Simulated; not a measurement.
Input:

Input:
```yaml
crystal:
  lattice:
    - [-1.2574447609, 1.2574447609, 5.6983596934]
    - [1.2574447609, -1.2574447609, 5.6983596934]
    - [1.2574447609, 1.2574447609, -5.6983596934]
  atoms:
    - { symbol: B, position: [0.75, 0.25, 0.5] }
    - { symbol: C, position: [0.8437574764, 0.8437574764, 0.0] }
    - { symbol: C, position: [0.1562425236, 0.1562425236, 0.0] }
    - { symbol: C, position: [0.5, 0.5, 0.0] }
    - { symbol: C, position: [0.4198687763, 0.9198687763, 0.5] }
    - { symbol: C, position: [0.0801312237, 0.5801312237, 0.5] }
kpoints:
  mp_grid: { grid: [23, 23, 23] }
basis: { xc_grid: 2 }
hamiltonian:
  xc: pbe
  pseudopotentials: { kind: paw }
scf:
  occupations: { method: gaussian, width: 0.05 }
relax:
  f_tol: 0.01
  max_steps: 60
  cell: { stress_tol: 0.03 }
output: { eigenvalues: true }
```

Output (shortened):

```
basis.fft_grid_basis auto: the FFT boxes are laid along the combinations [[1, 0, 1], [0, 1, 1], [0, 0, 1]] of the cell's own vectors, 2.515, 2.515 and 5.969 Å …
Pseudopotential: B, paw, valence charge 3
Pseudopotential: C, paw, valence charge 4
Functional definition: PBE
Crystal: 6 atoms, lattice volume = 36.040 Å³
Basis set: ecut = 420 eV, 707 PW (Γ), FFT grids on a1+a3, a2+a3, a3, exchange–correlation on 36×36×80 points (8 copies of the dense FFT grid, shifted against one another)
Bands: 18, of which v1, the nominal top of the filled ones, is band 12 counted from 1 (11 counted from 0)
Symmetry: 8 space group operations
Space group: I-4m2 (ITA 119), of the structure as read, at distance tolerance 3.3e-5 Å
k-points: 936 of 12167 (time reversal used)
SCF iter   1: F=—  HF=-1409.329754 eV  |F-HF|=—  |Δ(HF+E_count)|=         —  Δρ=1.64e-2  dr2=1.40e-1  ethr=1.77e-3  ⟨swp⟩=6.1  Hψ=87824  notcnv=0
preconditioner: auto → none
SCF iter   2: F=—  HF=-1409.318305 eV  |F-HF|=—  |Δ(HF+E_count)|=   1.14e-2  Δρ=1.08e-2  dr2=8.98e-2  ethr=6.10e-4  ⟨swp⟩=1.0  Hψ=24336  notcnv=0  defer=13
SCF iter   3: F=—  HF=-1409.297701 eV  |F-HF|=—  |Δ(HF+E_count)|=   2.06e-2  Δρ=2.17e-3  dr2=2.03e-3  ethr=3.90e-4  ⟨swp⟩=2.3  Hψ=24880  notcnv=0  defer=61
SCF iter   4: F=—  HF=-1409.297285 eV  |F-HF|=—  |Δ(HF+E_count)|=   4.16e-4  Δρ=4.84e-4  dr2=5.21e-5  ethr=8.82e-6  ⟨swp⟩=2.3  Hψ=28954  notcnv=0  defer=997
SCF iter   5: F=—  HF=-1409.297275 eV  |F-HF|=—  |Δ(HF+E_count)|=   9.81e-6  Δρ=8.96e-5  dr2=1.17e-6  ethr=2.26e-7  ⟨swp⟩=2.5  Hψ=23810  notcnv=0  defer=1497
SCF iter   6: F=-1409.297276 eV  HF=-1409.297275 eV  |F-HF|=2.42e-8  |Δ(HF+E_count)|=   5.20e-7  Δρ=1.55e-5  dr2=2.66e-8  ethr=4.35e-10  ⟨swp⟩=9.8  Hψ=83721  notcnv=0
SCF 1 converged in 6 iterations: F = -1409.297276 eV  dr2 = 2.66e-8
relax step   1: F+E_penalty+E_count = -1409.29727552 eV  Δ(F+E_penalty+E_count) = +0.000e0 eV  max|allowed force component| = 8.692e-3 eV/Å  Δτ_max = 0.0000 Å  P = -0.037 GPa  Ω = 36.040 Å³  (6 SCF iters, dr2 threshold 1.00e-7 eV, accepted)
Crystal: 6 atoms, lattice volume = 36.039 Å³
iter 1 solved again at ethr=1.41e-8 eV; its pass at ethr=3.10e-3 eV (dr2=3.24e-6 eV) is discarded
SCF iter   1: F=—  HF=-1409.297313 eV  |F-HF|=—  |Δ(HF+E_count)|=         —  Δρ=8.07e-5  dr2=3.07e-6  ethr=1.41e-8  ⟨swp⟩=2.1  Hψ=108655  notcnv=0
preconditioner: auto → none
SCF iter   2: F=—  HF=-1409.297301 eV  |F-HF|=—  |Δ(HF+E_count)|=   1.16e-5  Δρ=3.53e-5  dr2=2.24e-7  ethr=1.34e-8  ⟨swp⟩=2.3  Hψ=20354  notcnv=0
iter 3 did not close the SCF: its close was put off for the readings that it lacked (scf_convergence_deferred on its scf_iter line)
SCF iter   3: F=-1409.297301 eV  HF=-1409.297301 eV  |F-HF|=2.97e-9  |Δ(HF+E_count)|=   1.23e-8  Δρ=9.50e-6  dr2=1.15e-8  ethr=9.74e-10  ⟨swp⟩=2.5  Hψ=24044  notcnv=0
iter 4 did not close the SCF: its close was put off for the readings that it lacked (scf_convergence_deferred on its scf_iter line)
SCF iter   4: F=-1409.297301 eV  HF=-1409.297301 eV  |F-HF|=6.28e-11  |Δ(HF+E_count)|=   5.45e-9  Δρ=1.29e-6  dr2=3.55e-10  ethr=4.98e-11  ⟨swp⟩=2.7  Hψ=26799  notcnv=0
iter 5 did not close the SCF: its close was put off for the readings that it lacked (scf_convergence_deferred on its scf_iter line)
SCF iter   5: F=-1409.297301 eV  HF=-1409.297301 eV  |F-HF|=0.00e0  |Δ(HF+E_count)|=  9.46e-11  Δρ=1.35e-7  dr2=3.71e-12  ethr=1.54e-12  ⟨swp⟩=2.7  Hψ=27189  notcnv=0
SCF iter   6: F=-1409.297301 eV  HF=-1409.297301 eV  |F-HF|=2.27e-13  |Δ(HF+E_count)|=  1.82e-12  Δρ=1.93e-8  dr2=8.62e-14  ethr=1.00e-12  ⟨swp⟩=1.0  Hψ=37440  notcnv=0
SCF 2 converged in 6 iterations: F = -1409.297301 eV  dr2 = 8.62e-14
relax step   2: F+E_penalty+E_count = -1409.29730101 eV  Δ(F+E_penalty+E_count) = -2.549e-5 eV  max|allowed force component| = 8.064e-3 eV/Å  Δτ_max = 0.0001 Å  P = -0.014 GPa  Ω = 36.039 Å³  energy of the carried Pulay correction = +1.052e-5 eV  (6 SCF …
Crystal: 6 atoms, lattice volume = 36.038 Å³
iter 1 solved again at ethr=3.73e-10 eV; its pass at ethr=3.10e-3 eV (dr2=8.58e-8 eV) is discarded
SCF iter   1: F=—  HF=-1409.297320 eV  |F-HF|=—  |Δ(HF+E_count)|=         —  Δρ=1.89e-5  dr2=6.15e-8  ethr=3.73e-10  ⟨swp⟩=3.1  Hψ=116538  notcnv=0
preconditioner: auto → none
iter 2 did not close the SCF: its close was put off for the readings that it lacked (scf_convergence_deferred on its scf_iter line)
SCF iter   2: F=-1409.297309 eV  HF=-1409.297309 eV  |F-HF|=2.02e-9  |Δ(HF+E_count)|=   1.12e-5  Δρ=8.55e-6  dr2=9.33e-9  ethr=2.68e-10  ⟨swp⟩=2.8  Hψ=27694  notcnv=0
iter 3 did not close the SCF: its close was put off for the readings that it lacked (scf_convergence_deferred on its scf_iter line)
SCF iter   3: F=-1409.297309 eV  HF=-1409.297309 eV  |F-HF|=7.16e-11  |Δ(HF+E_count)|=   2.77e-9  Δρ=1.74e-6  dr2=4.01e-10  ethr=4.06e-11  ⟨swp⟩=2.1  Hψ=26057  notcnv=0
iter 4 did not close the SCF: its close was put off for the readings that it lacked (scf_convergence_deferred on its scf_iter line)
SCF iter   4: F=-1409.297309 eV  HF=-1409.297309 eV  |F-HF|=4.77e-12  |Δ(HF+E_count)|=  1.62e-10  Δρ=2.35e-7  dr2=5.59e-12  ethr=1.74e-12  ⟨swp⟩=2.2  Hψ=27555  notcnv=0
iter 5 did not close the SCF: its close was put off for the readings that it lacked (scf_convergence_deferred on its scf_iter line)
SCF iter   5: F=-1409.297309 eV  HF=-1409.297309 eV  |F-HF|=0.00e0  |Δ(HF+E_count)|=  5.23e-12  Δρ=2.60e-8  dr2=8.16e-14  ethr=1.00e-12  ⟨swp⟩=1.0  Hψ=16848  notcnv=0
SCF iter   6: F=-1409.297309 eV  HF=-1409.297309 eV  |F-HF|=2.27e-13  |Δ(HF+E_count)|=  4.55e-13  Δρ=4.48e-9  dr2=5.53e-15  ethr=1.00e-12  ⟨swp⟩=1.0  Hψ=37440  notcnv=0
SCF 3 converged in 6 iterations: F = -1409.297309 eV  dr2 = 5.53e-15
relax step   3: F+E_penalty+E_count = -1409.29730927 eV  Δ(F+E_penalty+E_count) = -8.258e-6 eV  max|allowed force component| = 3.487e-3 eV/Å  Δτ_max = 0.0001 Å  P = -0.005 GPa  Ω = 36.038 Å³  energy of the carried Pulay correction = +1.629e-5 eV  (6 SCF …
Crystal: 6 atoms, lattice volume = 36.038 Å³
iter 1 solved again at ethr=1.75e-8 eV; its pass at ethr=3.10e-3 eV (dr2=4.04e-6 eV) is discarded
SCF iter   1: F=—  HF=-1409.297299 eV  |F-HF|=—  |Δ(HF+E_count)|=         —  Δρ=3.17e-6  dr2=4.15e-10  ethr=1.75e-8  ⟨swp⟩=3.9  Hψ=135149  notcnv=0
preconditioner: auto → none
SCF iter   2: F=—  HF=-1409.297288 eV  |F-HF|=—  |Δ(HF+E_count)|=   1.07e-5  Δρ=1.47e-6  dr2=9.30e-11  ethr=1.80e-12  ⟨swp⟩=3.3  Hψ=35127  notcnv=0
iter 3 did not close the SCF: its close was put off for the readings that it lacked (scf_convergence_deferred on its scf_iter line)
SCF iter   3: F=-1409.297288 eV  HF=-1409.297288 eV  |F-HF|=4.16e-11  |Δ(HF+E_count)|=  3.87e-10  Δρ=4.51e-7  dr2=7.82e-12  ethr=1.00e-12  ⟨swp⟩=2.0  Hψ=27518  notcnv=0
iter 4 did not close the SCF: its close was put off for the readings that it lacked (scf_convergence_deferred on its scf_iter line)
SCF iter   4: F=-1409.297288 eV  HF=-1409.297288 eV  |F-HF|=0.00e0  |Δ(HF+E_count)|=  4.34e-11  Δρ=5.05e-8  dr2=3.51e-13  ethr=1.00e-12  ⟨swp⟩=1.0  Hψ=16848  notcnv=0
iter 5 did not close the SCF: its close was put off for the readings that it lacked (scf_convergence_deferred on its scf_iter line)
SCF iter   5: F=-1409.297288 eV  HF=-1409.297288 eV  |F-HF|=2.27e-13  |Δ(HF+E_count)|=  4.55e-13  Δρ=2.18e-8  dr2=5.66e-14  ethr=1.00e-12  ⟨swp⟩=1.0  Hψ=16848  notcnv=0
iter 6 did not close the SCF: its close was put off for the readings that it lacked (scf_convergence_deferred on its scf_iter line)
SCF iter   6: F=-1409.297288 eV  HF=-1409.297288 eV  |F-HF|=0.00e0  |Δ(HF+E_count)|=  6.82e-13  Δρ=1.13e-8  dr2=1.65e-14  ethr=1.00e-12  ⟨swp⟩=1.0  Hψ=16848  notcnv=0
SCF iter   7: F=-1409.297288 eV  HF=-1409.297288 eV  |F-HF|=2.27e-13  |Δ(HF+E_count)|=  4.55e-13  Δρ=2.57e-9  dr2=7.52e-16  ethr=1.00e-12  ⟨swp⟩=2.9  Hψ=50795  notcnv=0
SCF 4 converged in 7 iterations: F = -1409.297288 eV  dr2 = 7.52e-16
relax step   4: F+E_penalty+E_count = -1409.29728806 eV  Δ(F+E_penalty+E_count) = +2.121e-5 eV  max|allowed force component| = 3.483e-3 eV/Å  Δτ_max = 0.0000 Å  P = -0.006 GPa  Ω = 36.038 Å³  stress off target by 6.30e-3 GPa  SCF on the basis re-selected at …
basis re-selected at this cell: Δ(F+E_penalty+E_count) = +2.121e-5 eV, ΔP = -0.001 GPa vs the last step
the relaxation is at rest under the 8 symmetry operations that the run kept from its start: a minimum is not shown …
SCF converged after 7 iterations
Stability not checked: this state was not tested for a lower state beside it, because too few of the mixer's solves of this state at the end of the SCF gave a …
Free energy (F): -1409.297288 eV
Harris-Foulkes:  -1409.297288 eV  (|F-HF|=2.27e-13)
Internal energy: -1409.296764 eV  (E = F + TS)
E sigma→0 (E₀):  -1409.297026 eV
Entropy (-TS):   -0.000524 eV (-0.087 meV/atom)
Fermi energy:    11.846451 eV
--- Per-component energies (eV) ---
  E_band       = 85.615850
  E_kinetic    = 506.161750
  E_local      = -372.878956  (includes V_loc(G=0)·N_el)
  E_nonlocal   = 145.572666
  E_hartree    = 90.861575
  E_xc         = -274.982710
  E_vxc        = -339.543713  (∫ρ·V_xc dr)
  E_paw        = -574.281732  (= ΣΔE_a)
  E_vpaw       = -35.419083  (= ΣTr[D̂ρ^β])
  E_aug_tail   = 0.000036  (compensation charges beyond the density's cutoff)
  E_ewald      = -929.749394
  E_smearing   = -0.000524  (= −TS)
  E_closure    = 0.000000  (closes the sum)
  Σ components = -1409.297288   (vs F -1409.297288, Δ=0.00e0)
  [band-id]    e_kinetic+e_local+e_nonlocal+2·e_hartree+e_vxc+e_vpaw+e_augmentation_tail = 85.615850   (vs E_band 85.615850, Δ=-1.97e-7)
--- Forces (eV/Å), atoms counted from 1 ---
  atom   1  B      0.00000000     0.00000000     0.00000000
  atom   2  C      0.00000000     0.00000000    -0.00348320
  atom   3  C      0.00000000     0.00000000     0.00348320
  atom   4  C      0.00000000     0.00000000     0.00000000
  atom   5  C      0.00000000     0.00000000     0.00316897
  atom   6  C      0.00000000     0.00000000    -0.00316897
  max |Σ_I F_I| component: 3.12e-17 eV/Å
--- Stress (GPa, compression-positive) ---
       -0.006302       0.000000       0.000000
        0.000000      -0.006302       0.000000
        0.000000       0.000000      -0.004553
  P = ⅓ Tr σ = -0.0057 GPa (-0.057 kbar)
--- Band table (eV; the first three rows and the last of 936) ---
  k-point 0: bands = ["-8.5396", "-5.2333", "-3.2006", "4.8412", "5.5520", "6.8695", "6.8695", "8.7225", "8.7225", "12.1332", "13.5759", "13.5759", "16.9884", "17.1840", "18.3721", "18.3721", "18.9122", "20.8968"]
  k-point 1: bands = ["-8.4702", "-5.1686", "-3.1361", "4.7978", "5.4688", "6.7747", "6.7980", "8.5450", "8.5929", "11.9141", "13.3019", "13.4114", "17.3044", "17.4710", "18.3050", "18.5860", "19.2277", "21.1984"]
  k-point 2: bands = ["-8.2624", "-4.9753", "-2.9437", "4.6360", "5.1925", "6.5372", "6.6219", "8.1137", "8.2849", "11.3471", "12.6304", "12.9471", "18.0682", "18.1487", "18.3120", "19.1893", "20.0445", "21.9569"]
  k-point 935: bands = ["-8.2571", "-6.3058", "-0.5331", "0.7526", "6.4355", "6.6619", "9.1352", "9.5505", "9.8585", "10.1533", "12.1362", "12.2692", "17.2422", "17.3288", "18.8560", "19.7210", "21.2969", "21.3510"]
--- Relaxed structure (3 steps of the walk, 3 accepted, 1 SCFs on fresh bases) ---
  F+E_penalty+E_count = -1409.29728806 eV   max|allowed force component| = 3.483e-3 eV/Å   (the final SCF, on the basis selected at the relaxed cell)
  cell:  # Å, volume = 36.0380 Å³
    - [-1.2576497772917057, 1.2576497772917057, 5.69615461164658]
    - [1.2576497772917057, -1.2576497772917057, 5.69615461164658]
    - [1.2576497772917057, 1.2576497772917057, -5.69615461164658]
  atoms:
    - { symbol: B, position: [0.75, 0.25, 0.5] }
    - { symbol: C, position: [0.8437479703824342, 0.8437479703824342, 0.0] }
    - { symbol: C, position: [0.1562520296175661, 0.1562520296175661, 0.0] }
    - { symbol: C, position: [0.5, 0.5, 0.0] }
    - { symbol: C, position: [0.4198753812015345, 0.9198753812015346, 0.5] }
    - { symbol: C, position: [0.08012461879846555, 0.5801246187984656, 0.5] }
```

Cost: roughly 3 core-minutes on shared cores.

The first step of the workflow began from a Materials Project structure, measured or hypothetical; the Crystallography Open Database copy checked does not list it. Whether it is the stable phase at ambient conditions was not checked. The PBE relaxation kept the symmetry of its start; its stability against distortions is not shown here. Its formation energy is positive at this level, so the cell may be metastable or incomplete.

Potentials: the later of the program's two PAW sets.

The program is a plane-wave DFT code.
